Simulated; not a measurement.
AlBW:
```
CELL_PARAMETERS angstrom
      1.59575    -6.95825     0.00000
      1.59575     6.95825     0.00000
      0.00000     0.00000     3.10211
ATOMIC_POSITIONS crystal
  W  0.09000 0.91000 0.75000
  W  0.91000 0.09000 0.25000
  Al 0.69972 0.30028 0.25000
  Al 0.30028 0.69972 0.75000
  B  0.53431 0.46569 0.25000
  B  0.46569 0.53431 0.75000
```

Relaxed with DFT-PBEsol with PAW potentials. Indices refer to the conventional cell of Cmcm, a = 3.192 Å, b = 13.916 Å, c = 3.102 Å, α = β = γ = 90.00°.

Task: Simulate the powder diffraction pattern (Cu Kα, λ = 1.54184 Å; lines above 1 %) up to 2θ = 90°.

Result: Simulated powder pattern, Cu Kα, λ = 1.54184 Å (kinematic, ideal powder, no thermal factors, no anomalous dispersion; the 30 strongest lines at most, above 1 %, up to 2θ = 90°):

| 2θ (°) | d (Å) | I/Imax (%) | hkl |
|---|---|---|---|
| 12.72 | 6.958 | 70 | (020) |
| 25.60 | 3.479 | 37 | (040) |
| 28.70 | 3.111 | 100 | (110) |
| 31.58 | 2.833 | 89 | (021) |
| 38.83 | 2.319 | 34 | (060) |
| 38.90 | 2.315 | 62 | (041) |
| 41.09 | 2.197 | 65 | (111) |
| 43.12 | 2.098 | 76 | (150) |
| 45.21 | 2.006 | 93 | (131) |
| 49.04 | 1.858 | 7.5 | (061) |
| 52.67 | 1.738 | 8.0 | (151) |
| 54.37 | 1.687 | 10 | (170) |
| 57.78 | 1.596 | 18 | (200) |
| 59.61 | 1.551 | 17 | (002) |
| 61.07 | 1.517 | 20 | (081) |
| 62.67 | 1.482 | 15 | (171) |
| 64.21 | 1.450 | 6.3 | (240) |
| 65.94 | 1.417 | 5.9 | (042) |
| 67.28 | 1.392 | 9.2 | (0 10 0)+(190) |
| 67.35 | 1.390 | 22 | (221) |
| 67.47 | 1.388 | 20 | (112) |
| 71.80 | 1.315 | 12 | (260) |
| 71.85 | 1.314 | 21 | (241) |
| 73.44 | 1.289 | 11 | (062) |
| 74.77 | 1.270 | 31 | (191)+(0 10 1) |
| 76.36 | 1.247 | 29 | (152) |
| 81.91 | 1.176 | 9.6 | (1 11 0) |
| 84.92 | 1.142 | 6.2 | (172) |
| 87.76 | 1.112 | 12 | (202) |
| 89.03 | 1.100 | 15 | (281) |

The workflow started from an entry of the Crystallography Open Database (COD, 293 K). Its standing as an ambient phase is unchecked. The cell was relaxed with PBEsol under the symmetry of its start; whether a distortion lowers the energy is not shown. No spin polarisation was allowed. Scalar-relativistic: spin–orbit coupling is off unless named, which matters more the heavier the elements.

Potentials: the later of the program's two PAW sets.
